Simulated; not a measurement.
CaGaN:
Space group P4/nmm, origin choice 1 (No. 129); a = b = 3.558 Å, c = 7.513 Å, α = β = γ = 90.00°

```json
[
 {"atom": "Ca", "site": "2c", "symmetry": "4mm", "x": "0.0000", "y": "0.5000", "z": "0.3513"},
 {"atom": "Ga", "site": "2c", "symmetry": "4mm", "x": "0.5000", "y": "0.0000", "z": "0.0826"},
 {"atom": "N", "site": "2c", "symmetry": "4mm", "x": "0.5000", "y": "0.0000", "z": "0.3277"}
]
```

Relaxed with r²SCAN.

Which orbitals make up the states near the Fermi level in r²SCAN (plane waves, PAW)?

Within 0.5 eV of the Fermi level: Ga 4p 42 %, N 2p 34 %, Ga 4s 12 %, outside the projected shells 8 %. Projections are on Löwdin-orthogonalised atomic valence shells; empty p or d shells of many metals are not among them.

Tabulate the density of states.

States/eV per cell of 6 atoms, in 0.25 eV bins, energy from the Fermi level.

```csv
E (eV),total,N 2p,Ga 4p,Ga 4s
-7.85,0.62,0.05,0.23,0.26
-7.60,0.63,0.05,0.24,0.26
-7.35,0.63,0.06,0.25,0.25
-7.10,0.63,0.06,0.25,0.25
-6.85,0.71,0.08,0.28,0.28
-6.60,0.67,0.08,0.26,0.26
-6.35,0.52,0.07,0.20,0.20
-6.10,0.69,0.11,0.25,0.26
-5.85,0.71,0.13,0.25,0.27
-5.60,0.73,0.16,0.24,0.28
-5.35,0.79,0.20,0.23,0.30
-5.10,0.90,0.27,0.21,0.33
-4.85,1.16,0.42,0.19,0.43
-4.60,2.59,1.24,0.23,0.82
-4.35,1.60,0.85,0.13,0.39
-4.10,0.00,0.00,0.00,0.00
-3.85,0.73,0.43,0.16,0.02
-3.60,1.80,1.01,0.51,0.04
-3.35,4.07,2.27,1.25,0.10
-3.10,3.80,2.29,0.99,0.10
-2.85,2.33,1.49,0.52,0.05
-2.60,2.00,1.32,0.44,0.05
-2.35,3.94,2.78,0.74,0.06
-2.10,6.78,5.06,1.02,0.10
-1.85,9.20,7.19,1.05,0.17
-1.60,4.96,3.72,0.66,0.17
-1.35,3.60,2.51,0.58,0.24
-1.10,2.07,1.28,0.40,0.23
-0.85,0.69,0.28,0.22,0.11
-0.60,0.69,0.27,0.24,0.10
-0.35,0.73,0.28,0.27,0.09
-0.10,0.83,0.31,0.33,0.09
0.15,0.82,0.27,0.36,0.10
0.40,0.75,0.21,0.35,0.09
0.65,0.74,0.18,0.38,0.09
0.90,0.73,0.15,0.39,0.09
1.15,0.72,0.13,0.40,0.09
1.40,0.72,0.12,0.42,0.08
1.65,0.76,0.11,0.45,0.08
1.90,0.83,0.11,0.47,0.08
2.15,1.03,0.13,0.56,0.09
2.40,1.40,0.15,0.65,0.10
2.65,1.87,0.21,0.72,0.15
2.90,2.32,0.28,0.76,0.22
3.15,2.75,0.36,0.80,0.30
3.40,2.91,0.40,0.78,0.34
3.65,2.90,0.34,0.76,0.32
3.90,2.72,0.27,0.67,0.27
4.15,2.37,0.18,0.57,0.23
4.40,2.52,0.15,0.56,0.21
4.65,2.54,0.13,0.53,0.16
```

The first step of the workflow began from a Materials Project structure, measured or hypothetical; the Crystallography Open Database files this formula in space group No. 129, but the cells were not matched. Its standing as an ambient phase is unchecked. The r²SCAN relaxation kept the symmetry of its start; its stability against distortions is not shown here. Spin–orbit coupling is left out wherever it is not named.

Potentials: the later of the program's two PAW sets.
